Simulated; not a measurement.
## Sb2Os, vacancy hop by nudged elastic band

The input file (plane waves):

```yaml
crystal:
  lattice:
    - [11.9547, 0.0, 0.0]
    - [0.0, 6.728103, 0.0]
    - [0.0, 0.0, 6.460984]
  atoms:
    - { symbol: Os, position: [-0.00050342, 0.00112276, 0.00038827] }
    - { symbol: Os, position: [0.24863154, 0.5042704, 0.25338865] }
    - { symbol: Sb, position: [0.09374309, 0.3640669, -0.00126481] }
    - { symbol: Sb, position: [0.40602992, 0.64403122, -0.00523013] }
    - { symbol: Sb, position: [0.33961022, 0.13742049, 0.24428954] }
    - { symbol: Sb, position: [0.15767197, 0.86703689, 0.25192201] }
    - { symbol: Os, position: [-0.00159609, 0.00170193, 0.49272226] }
    - { symbol: Os, position: [0.25162926, 0.49672954, 0.75038806] }
    - { symbol: Sb, position: [0.09435984, 0.36316113, 0.49837145] }
    - { symbol: Sb, position: [0.40572332, 0.64050753, 0.50373977] }
    - { symbol: Sb, position: [0.34599509, 0.1430981, 0.75499562] }
    - { symbol: Sb, position: [0.16020388, 0.8557393, 0.74652063] }
    - { symbol: Os, position: [0.74748598, 0.50312948, 0.24756687] }
    - { symbol: Sb, position: [0.5917935, 0.35663762, 0.00443361] }
    - { symbol: Sb, position: [0.90414721, 0.64340928, 0.00048522] }
    - { symbol: Sb, position: [0.84543179, 0.13637968, 0.24904227] }
    - { symbol: Sb, position: [0.65595708, 0.8562538, 0.24441571] }
    - { symbol: Os, position: [0.49833432, -0.00242978, 0.50248986] }
    - { symbol: Os, position: [0.74870095, 0.49509765, 0.74883642] }
    - { symbol: Sb, position: [0.59113236, 0.35951479, 0.50295212] }
    - { symbol: Sb, position: [0.90763582, 0.64563039, 0.50415304] }
    - { symbol: Sb, position: [0.84440964, 0.13961086, 0.75376706] }
    - { symbol: Sb, position: [0.65778093, 0.8552651, 0.75220043] }
kpoints:
  mp_grid: { grid: [2, 2, 2] }
magnetization:
  spin_polarized: false
scf:
  occupations: { method: cold, width: 0.15 }
hamiltonian:
  pseudopotentials: { kind: paw }
  xc: pbe
basis:
  ecutwfc: 420
neb:
  images: 5
  relax_end_points: true
  climbing: true
  f_tol: 0.05
  max_iterations: 40
  order_check: false
  final_atoms:
    - { symbol: Os, position: [-0.00050342, 0.00112276, 0.00038827] }
    - { symbol: Os, position: [0.24863154, 0.5042704, 0.25338865] }
    - { symbol: Sb, position: [0.09374309, 0.3640669, -0.00126481] }
    - { symbol: Sb, position: [0.40602992, 0.64403122, -0.00523013] }
    - { symbol: Sb, position: [0.33961022, 0.13742049, 0.24428954] }
    - { symbol: Sb, position: [0.15767197, 0.86703689, 0.25192201] }
    - { symbol: Os, position: [-0.00159609, 0.00170193, 0.49272226] }
    - { symbol: Os, position: [0.25162926, 0.49672954, 0.75038806] }
    - { symbol: Sb, position: [0.09435984, 0.36316113, 0.49837145] }
    - { symbol: Sb, position: [0.40572332, 0.64050753, 0.50373977] }
    - { symbol: Sb, position: [0.34599509, 0.1430981, 0.75499562] }
    - { symbol: Sb, position: [0.16020388, 0.8557393, 0.74652063] }
    - { symbol: Os, position: [0.74748598, 0.50312948, 0.24756687] }
    - { symbol: Sb, position: [0.5917935, 0.35663762, 0.00443361] }
    - { symbol: Sb, position: [0.90414721, 0.64340928, 0.00048522] }
    - { symbol: Sb, position: [0.84543179, 0.13637968, 0.24904227] }
    - { symbol: Sb, position: [0.65595708, 0.8562538, 0.24441571] }
    - { symbol: Os, position: [0.49821287, 0.00119324, 0.99599856] }
    - { symbol: Os, position: [0.74870095, 0.49509765, 0.74883642] }
    - { symbol: Sb, position: [0.59113236, 0.35951479, 0.50295212] }
    - { symbol: Sb, position: [0.90763582, 0.64563039, 0.50415304] }
    - { symbol: Sb, position: [0.84440964, 0.13961086, 0.75376706] }
    - { symbol: Sb, position: [0.65778093, 0.8552651, 0.75220043] }
```

Run with:

```bash
dft run input.yaml --threads 4 --pin off --max-ram 8192MiB --backend cpu --events-out ev --progress --plain --runs-dir out
```

Origin of the cell: a database entry, scaled a little.

The cell is 2×1×2 cells of Sb2Os with one Os taken out; atom 18 (Os) hops into the empty site, 3.19 Å away before the end points are relaxed. All atoms were shaken by about 0.02 Å first.

Output (shortened):

```
Warning: neb: disabling space-group detection — the band's intermediate images generally break the endpoint symmetry, so no spatial operation reduces the k-mesh or symmetrises the density, ex […]
Pseudopotentials: kind: paw
Pseudopotential: Os, paw, valence charge 16, recommended cutoff 420 eV (normal), Os.paw
Pseudopotential: Sb, paw, valence charge 15, recommended cutoff 420 eV (normal), Sb.paw
Functional definition: PBE
  exchange = pbe_x(kappa = kappa, mu = beta*pi^2/3)
  correlation = pbe_c(beta = beta)
parallel-image band execution: 4 concurrent image workers
NEB image 0
Crystal: 23 atoms, lattice volume = 519.673 Å³
Basis set: ecut = 420 eV, 10169 PW (Γ), exchange–correlation on 160×90×90 points (8 copies of the dense FFT grid, shifted against one another)
Bands: 212, of which v1, the nominal top of the filled ones, is band 176 counted from 1 (175 counted from 0)
[… 6 lines left out …]
Initial density: superposition of atomic densities (neutral atoms: chi_scale 0, normalization atom), corrected by the library's trained network
Functional: x = pbe(κ = 0.804, μ = 0.219515), c = pbe(β = 0.066725)
SCF iter   1: F=—  HF=-183441.653455 eV  Δρ=4.03e-3  dr2=1.74e-1  defer=15
SCF iter   2: F=—  HF=-183441.644550 eV  S|Δr|=    0.00e0  Δρ=2.30e-3  dr2=6.69e-2  defer=15
SCF iter   3: F=—  HF=-183441.638017 eV  S|Δr|=    0.00e0  Δρ=4.12e-4  dr2=4.00e-3  defer=15
[… 3 lines left out …]
SCF iter   7: F=—  HF=-183441.637247 eV  S|Δr|=    0.00e0  Δρ=6.15e-6  dr2=9.92e-7  defer=15
SCF iter   8: F=—  HF=-183441.637247 eV  S|Δr|=    0.00e0  Δρ=2.18e-6  dr2=1.22e-7  defer=15
SCF iter   9: F=-183441.637247 eV  HF=-183441.637247 eV  S|Δr|=    0.00e0  Δρ=9.36e-7  dr2=1.64e-8
NEB iter   1: max|band force component| = 1.756e1 eV/Å  barrier→ = 11.1286 eV  barrier← = 11.1286 eV  Δτ_max = 0.1984 Å  (64 SCF iters)
NEB iter   2: max|band force component| = 7.450e0 eV/Å  barrier→ = 5.7116 eV  barrier← = 5.7116 eV  Δτ_max = 0.1811 Å  (47 SCF iters)
NEB iter   3: max|band force component| = 2.306e0 eV/Å  barrier→ = 4.2911 eV  barrier← = 4.2911 eV  Δτ_max = 0.1191 Å  (45 SCF iters)
NEB iter   4: max|band force component| = 9.943e-1 eV/Å  barrier→ = 3.7210 eV  barrier← = 3.7210 eV  Δτ_max = 0.1131 Å  (43 SCF iters)
NEB iter   5: max|band force component| = 4.385e-1 eV/Å  barrier→ = 3.6790 eV  barrier← = 3.6790 eV  CI = image 3  Δτ_max = 0.0513 Å  (38 SCF iters)
NEB iter   6: max|band force component| = 2.347e-1 eV/Å  barrier→ = 3.5729 eV  barrier← = 3.5729 eV  CI = image 3  Δτ_max = 0.0766 Å  (36 SCF iters)
NEB iter   7: max|band force component| = 2.621e-1 eV/Å  barrier→ = 3.5185 eV  barrier← = 3.5185 eV  CI = image 3  Δτ_max = 0.0383 Å  (36 SCF iters)
NEB iter   8: max|band force component| = 1.968e-1 eV/Å  barrier→ = 3.5076 eV  barrier← = 3.5076 eV  CI = image 3  Δτ_max = 0.0594 Å  (33 SCF iters)
NEB iter   9: max|band force component| = 7.482e-2 eV/Å  barrier→ = 3.4989 eV  barrier← = 3.4989 eV  CI = image 3  Δτ_max = 0.0294 Å  (33 SCF iters)
NEB iter  10: max|band force component| = 3.197e-2 eV/Å  barrier→ = 3.4970 eV  barrier← = 3.4970 eV  CI = image 3  Δτ_max = 0.0000 Å  (30 SCF iters)
--- NEB band (7 images, 10 band iterations, 405 SCF iterations, 60 more in tests of the images' electronic states and relaxations of end points) ---
  forward barrier  = 3.497012 eV
  backward barrier = 3.497014 eV
  lagrangian_above_aufbau_ev (what the smearing adds, to first order; not taken off the barriers): saddle image +0.000145 eV, end points +0.010450 and +0.010474 eV
  climbing image's point = of an order that was not read
  energies are F+E_penalty+E_count in eV, relative to image 0
  image     s (Å)  Δ vs image 0  max|band force component| (eV/Å)
      0    0.0000      0.000000                                 —
      1    0.6858      0.794344                          9.965e-3
      2    1.3715      2.657964                          3.138e-2
  *   3    2.0571      3.497012                          2.942e-2
      4    2.7424      2.656625                          3.197e-2
      5    3.4277      0.794099                          1.023e-2
      6    4.1131     -0.000002                                 —
```

The converged band:

```json
{"image": "0", "path over all atoms (Å)": "0.00", "ΔF (eV)": "0.000", "Os x": "5.97", "y": "0.00", "z (Å)": "3.23"}
{"image": "1", "path over all atoms (Å)": "0.69", "ΔF (eV)": "0.794", "Os x": "5.97", "y": "0.00", "z (Å)": "3.61"}
{"image": "2", "path over all atoms (Å)": "1.37", "ΔF (eV)": "2.658", "Os x": "5.98", "y": "0.01", "z (Å)": "4.19"}
{"image": "3", "path over all atoms (Å)": "2.06", "ΔF (eV)": "3.497", "Os x": "5.98", "y": "0.01", "z (Å)": "4.85"}
{"image": "4", "path over all atoms (Å)": "2.74", "ΔF (eV)": "2.657", "Os x": "5.98", "y": "0.01", "z (Å)": "5.50"}
{"image": "5", "path over all atoms (Å)": "3.43", "ΔF (eV)": "0.794", "Os x": "5.97", "y": "0.00", "z (Å)": "6.08"}
{"image": "6", "path over all atoms (Å)": "4.11", "ΔF (eV)": "0.000", "Os x": "5.97", "y": "0.00", "z (Å)": "6.46"}
```

Highest image (3), forces in eV/Å:

```xyz
23
Lattice="11.955 0.000 0.000 0.000 6.728 0.000 0.000 0.000 6.461" Properties=species:S:1:pos:R:3:forces:R:3 pbc="T T T" image=3
Os   -0.003    0.002    0.098   -0.005   -0.001   -0.004
Os    3.122    3.553    1.615    0.000   -0.006   -0.001
Sb    1.097    2.447    0.073    0.008    0.005    0.015
Sb    4.976    4.483   -0.121   -0.001   -0.008    0.010
Sb    4.301    1.180    1.614    0.003   -0.002    0.000
Sb    2.028    5.952    1.614    0.006   -0.009    0.001
Os   -0.003    0.002    3.131   -0.005   -0.001    0.005
Os    2.878    3.456    4.845    0.002    0.007    0.000
Sb    1.097    2.447    3.156    0.008    0.004   -0.015
Sb    4.976    4.483    3.350   -0.001   -0.008   -0.011
Sb    3.697    1.044    4.845    0.005   -0.003   -0.001
Sb    1.748    5.768    4.845    0.007   -0.003   -0.001
Os    8.825    3.176    1.615    0.010    0.022   -0.001
Sb    6.971    2.251   -0.122    0.007    0.014    0.011
Sb   10.851    4.286    0.073   -0.003   -0.011    0.026
Sb    9.920    0.776    1.614    0.007    0.029    0.001
Sb    7.651    5.552    1.614   -0.020   -0.016    0.000
Os    5.978    0.012    4.845   -0.010   -0.016    0.003
Os    9.071    3.278    4.845   -0.002   -0.011    0.000
Sb    6.971    2.251    3.351    0.006    0.014   -0.011
Sb   10.851    4.286    3.156   -0.003   -0.010   -0.026
Sb   10.201    0.966    4.845   -0.005    0.004   -0.001
Sb    8.252    5.690    4.845   -0.014    0.006   -0.001
```

Barrier of this path: 3.50 eV forwards, 3.50 eV backwards, after 10 band iterations.

Caveats: no moments, though an odd count or open d shells may carry them; no spin-orbit coupling, though heavy elements are present; the k mesh is coarse if the cell is a metal; a small cell with a neutral vacancy and no spin, whose shape can make like sites unlike; the cell is held at a rescaled volume, and strain moves barriers; the hop was drawn among near neighbours and need not be the easiest path; few images and a loose tolerance, and neither the top nor the ends were tested for their order.

It ran for 23 min on 4 threads of Arm Neoverse V1 (shared host), peak memory 4.7 GiB, from the program's own first density.
